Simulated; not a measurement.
Relaxed hypothetical BiB (zinc blende):

```xyz
2
Lattice="0.0000 2.7278 2.7278 2.7278 0.0000 2.7278 2.7278 2.7278 0.0000" Properties=species:S:1:pos:R:3 pbc="T T T"
Bi     4.0917     4.0917     4.0917
B      0.0000     0.0000     0.0000
```

The atoms are displaced by Q × the pattern below (from a DFPT mode at Γ, largest move 1; Q in Å), at fixed cell. It is one choice among 3 degenerate patterns.

```
atom      x      y       z
----  -----  -----  ------
Bi1   0.000  0.000  -0.052
B2    0.000  0.000   1.000
```

Method: PBEsol (plane waves to 420 eV, PAW, scalar-relativistic). k mesh 10×10×10 (Γ-centred), Fermi-Dirac smearing 0.05 eV. BiB was placed on the zincblende prototype; in this space group it isn't among the measured cells at hand, so it is a hypothetical phase, unless it forms under other conditions. BiB was relaxed with its symmetry unable to fall. Spin-orbit coupling is left out, though Bi is heavy.

```json
[
 {"Q (Å)": "-0.100", "−dE/dQ from forces (eV/Å)": "1.150"},
 {"Q (Å)": "-0.083", "−dE/dQ from forces (eV/Å)": "0.963"},
 {"Q (Å)": "-0.067", "−dE/dQ from forces (eV/Å)": "0.774"},
 {"Q (Å)": "-0.050", "−dE/dQ from forces (eV/Å)": "0.583"},
 {"Q (Å)": "-0.033", "−dE/dQ from forces (eV/Å)": "0.390"},
 {"Q (Å)": "-0.017", "−dE/dQ from forces (eV/Å)": "0.196"},
 {"Q (Å)": "0.000", "−dE/dQ from forces (eV/Å)": "0.000"},
 {"Q (Å)": "0.017", "−dE/dQ from forces (eV/Å)": "-0.196"},
 {"Q (Å)": "0.033", "−dE/dQ from forces (eV/Å)": "-0.390"},
 {"Q (Å)": "0.050", "−dE/dQ from forces (eV/Å)": "-0.583"},
 {"Q (Å)": "0.067", "−dE/dQ from forces (eV/Å)": "-0.774"},
 {"Q (Å)": "0.083", "−dE/dQ from forces (eV/Å)": "-0.963"},
 {"Q (Å)": "0.100", "−dE/dQ from forces (eV/Å)": "-1.150"}
]
```

### Question
What harmonic wavenumber does the curvature at Q = 0 give?

### Answer
530 cm⁻¹. E″ = 11.74 eV/Å², M = Σ mᵢ|uᵢ|² = 11.4 u, ν̃ = 521.5·√(|E″|/M).

(For displaced atoms, the force is minus the slope of the energy, and its curvature is a force constant, which sets phonon frequencies.)
